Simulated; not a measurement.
Does relaxation matter for the field gradients of TiO2 with Sn replacing Ti?

Start: a supercell of TiO2 (rutile type, P4_2/mnm) built from an entry of the Crystallography Open Database (COD), with all atoms left at the host's positions.

Space group Pmmm (No. 47); a = 6.4944, b = 6.4944, c = 8.8722 Å.

```
site  Wyckoff  site symmetry       x       y       z
  Sn       1a            mmm  0.0000  0.0000  0.0000
 Ti2       2q            mm2  0.0000  0.0000  0.3333
 Ti4       1f            mmm  0.5000  0.5000  0.0000
 Ti5       2t            mm2  0.5000  0.5000  0.3333
 Ti7       2s            mm2  0.5000  0.0000  0.1667
 Ti8       1d            mmm  0.5000  0.0000  0.5000
Ti10       2r            mm2  0.0000  0.5000  0.1667
Ti11       1g            mmm  0.0000  0.5000  0.5000
 O13       2i            2mm  0.3050  0.0000  0.0000
 O14       4w            .m.  0.3050  0.0000  0.3333
 O16       2k            2mm  0.8050  0.5000  0.0000
 O17       4x            .m.  0.8050  0.5000  0.3333
 O19       4v            m..  0.5000  0.3050  0.1667
 O20       2p            m2m  0.5000  0.3050  0.5000
 O22       4u            m..  0.0000  0.8050  0.1667
 O23       2n            m2m  0.0000  0.8050  0.5000
```

One atom of each set is listed.

Computed with an electronic-structure code: DFT, PBE, plane waves and PAW, scalar-relativistic, 420 eV cutoff, Γ-centred 3×3×2 k-points, Fermi–Dirac smearing 0.01 eV.

The largest force at the start is 2.5 eV/Å. Relaxing the ions at fixed cell moves them by 0.100 Å at most (atom 34, O) and 0.037 Å rms.

```tsv
site	moved (Å)	first shell before	first shell after	V_zz before (10²¹ V/m²)	η before
Sn	0.000	6 O at 1.95–1.98 Å	6 O at 2.02–2.04 Å	-5.65	0.85
Ti2	0.041	6 O at 1.95–1.98 Å	6 O at 1.92–1.98 Å	-2.71	0.05
Ti5	0.002	6 O at 1.95–1.98 Å	6 O at 1.95–1.97 Å	-2.24	0.27
Ti7	0.027	6 O at 1.95–1.98 Å	6 O at 1.93–1.98 Å	-2.24	0.33
Ti10	0.009	6 O at 1.95–1.98 Å	6 O at 1.94–1.96 Å	-1.99	0.09
Ti11	0.000	6 O at 1.95–1.98 Å	6 O at 1.94–1.98 Å	-2.34	0.38
O13	0.040	2 Ti at 1.95 Å, 1 Sn at 1.98 Å	2 Ti at 1.94 Å, 1 Sn at 2.02 Å	4.82	0.71
O16	0.000	3 Ti at 1.95–1.98 Å	3 Ti at 1.95–1.98 Å	2.31	0.80
O17	0.022	3 Ti at 1.95–1.98 Å	3 Ti at 1.94–1.97 Å	2.40	0.97
O20	0.010	3 Ti at 1.95–1.98 Å	3 Ti at 1.95–1.97 Å	2.37	0.96
O22	0.100	2 Ti at 1.95–1.98 Å, 1 Sn at 1.95 Å	2 Ti at 1.94 Å, 1 Sn at 2.04 Å	-4.09	0.82
O23	0.005	3 Ti at 1.95–1.98 Å	3 Ti at 1.92–1.98 Å	2.46	0.96
```

**Question.** How do the gradients change?

**Answer.** 

| site | V_zz after | η after | change of V_zz |
| --- | --- | --- | --- |
| Sn | 3.96 | 0.25 | – |
| Ti2 | 2.27 | 0.87 | – |
| Ti5 | -1.75 | 0.18 | +0.49 |
| Ti7 | -2.59 | 0.18 | -0.35 |
| Ti10 | 2.27 | 0.40 | – |
| Ti11 | -2.35 | 0.96 | -0.01 |
| O13 | 5.80 | 0.62 | +0.98 |
| O16 | 2.29 | 0.83 | -0.02 |
| O17 | -2.60 | 0.92 | – |
| O20 | -2.56 | 0.93 | – |
| O22 | 4.68 | 0.89 | – |
| O23 | 2.66 | 0.59 | +0.20 |

The largest change of V_zz along a kept axis is on O13, from 4.82 to 5.80. The whole tensor moves most on Sn, by 6.71 along its most changed direction. In per cent, |V_zz| changes by -22 to +15 on Ti, -1 to +20 on O (all sites that start above 0.5, bar those whose gradient vanishes or changes sign or whose main axis turns by over 40°). Where |V_zz| stays above 0.1 and the axes keep their order, η moves most on Ti11, from 0.38 to 0.96. On Ti5 V_xx and V_yy change places (or their axes turn by over 50°), so the two values of η hide a larger change. On Sn, O22, Ti2, O17, O20, Ti10 the largest principal value lies along another axis in the second run, so the two V_zz can't be compared directly. The table leaves out 4 of the 16 sites, with |V_zz| up to 2.55; their tensors move by 0.52 at most along any direction. The statements above cover all sites. The host's own positions weren't relaxed first, so part of the change far from the defect can be the host's relaxation.

The defect repeats with the cell of 36 atoms, so it feels its images: sites between two images don't show the values beside a lone defect, and zeros or small values of η there can come from the images' arrangement. O and Ti carry a gradient in the pure host already, so the values there aren't the defect's effect alone. Without spin–orbit coupling (the program notes it for Sn) the gradients can shift by some per cent, and by up to a factor of two, as the program warns.
Before: The cell keeps the host's lattice, where the PBE pressure is 10 GPa. The neighbours have not yet relaxed around the defect (largest force 2.5 eV/Å), so a real crystal will differ.
After: The relaxation keeps the site symmetry mmm of the start, so the impurity can't leave its site; a start off the site could end lower. The cell keeps the host's lattice, where the PBE pressure is 9 GPa.

Of two timed runs behind this (inputs of 36 atoms), the shorter needed 82 s of wall time and the longer 5 min, on one thread of Arm Neoverse V1. Launch command: `dft run input.yaml --threads 1 --pin off --max-ram 3072MiB --backend cpu --events-out ev --progress --plain --runs-dir out`. The machines were shared, so the times are rough. The program was a development build.
